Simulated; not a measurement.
A comparison from first-principles data. For a tunnel junction or a leaky gate film, the slowest evanescent state at the electrodes' Fermi level sets the resistance.

α-quartz SiO2 serves as the reference. The Fermi level is put at mid-gap. Of the planes computed for each crystal, the one with the slowest decay is listed. Wanted: the thickness for 8 decades of attenuation, and how many decades a 1.5 nm film gains over the reference.

Where the numbers come from (unnamed code with an older set of its potentials): plane, in the cell as filed, gap, decay constant k, slowest state: r²SCAN, complex band structure, on cells taken as filed or relaxed beforehand.

Not checked to be the ambient phase: AgTcO4 (I4₁/a, tI24); CaPdF6 (R-3, hR8); PdF4 (Fdd2, oF40). Cells under pressure at the level used (negative: too large): AgTcO4 (I4₁/a, tI24) −3 GPa. Spin–orbit coupling is left out unless named; no shift is given for AgTcO4 (I4₁/a, tI24), CaPdF6 (R-3, hR8), PdF4 (Fdd2, oF40).

Model: decades per nm = 2k × 10 Å/ln 10 = 8.686 k; thickness = 8/(decades per nm); extra decades of a 1.5 nm film = 1.5 × (row − reference).

| crystal | plane, in the cell as filed | gap on the mesh (eV) | k at mid-gap (1/Å) | planes computed | slowest state | decades per nm | thickness (nm) | decades beyond the reference |
|---|---|---|---|---|---|---|---|---|
| AgTcO4 (I4₁/a, tI24) | (001) | 1.76 | 0.384 | 1 | at Γ | 3.335 | 2.40 | −1.5 |
| α-quartz SiO2, reference | (111) | 6.61 | 0.496 | 2 | at Γ | 4.308 | 1.86 | 0.0 |
| CaPdF6 (R-3, hR8) | (110) | 2.67 | 0.604 | 3 | at Γ | 5.246 | 1.52 | 1.4 |
| PdF4 (Fdd2, oF40) | (001) | 1.27 | 0.451 | 2 | at Γ | 2.546 | 3.14 | −2.6 |

A slip was made in one value of «decades per nm» and carried on. Locate it and redo the row.

The row of PdF4 (Fdd2, oF40) shows 2.546. From its own inputs, decades per nm: 8.686 × 0.451 = 3.917. Carried on: thickness: 8/3.917 = 2.04 nm; decades beyond the reference: 1.5 × (3.917 − 4.308) = −0.6. The other rows agree with the rules.

With the correction: In order of decades per nm, highest first: CaPdF6 (R-3, hR8) (5.246 ± 0.31), α-quartz SiO2 (4.308 ± 0.26), PdF4 (Fdd2, oF40) (3.917 ± 0.24), AgTcO4 (I4₁/a, tI24) (3.335 ± 0.20). The ± follows from allowances picked for this note (decay constant k 6 %), carried to first order and added in quadrature; ≈ joins neighbours closer than their two ± added in quadrature. 1 of the 3 others clearly beat the reference on this figure.

The gaps are the functional's own, as a rule smaller than measured ones, and k shrinks with them; planes not computed could decay more slowly; interface matching and symmetry filtering by the electrodes are not included. Where several phases of a formula are at hand, those over 0.1 eV/atom above the lowest were not drawn (by r²SCAN where it compared them, else by the largest value; a layered or molecular lowest phase counts only with a dispersion term); other phases could lie lower still. Crystals of Pb, Bi, Tl or Hg, those whose gap spin–orbit coupling moves by over 0.3 eV, and those of Te, I or Sb with no such test at hand were not drawn. Rows were sampled with a lean to familiar crystals, related or not, whatever their agreement with measurement; tables with many equal figures were not kept. Limits of the draw: gap over 1 eV, no layered crystals, primitive or conventional cells alone; no unfamiliar magnets, and cubic perovskites only if shown or known to be stable. As a rule kept out of such tables: 4f compounds, open-shell compounds run without a Hubbard term, cells found unstable in the tests at hand, cells close to a higher symmetry, and runs set to a pressure or over 12 % in volume from the crystal's fullest run.
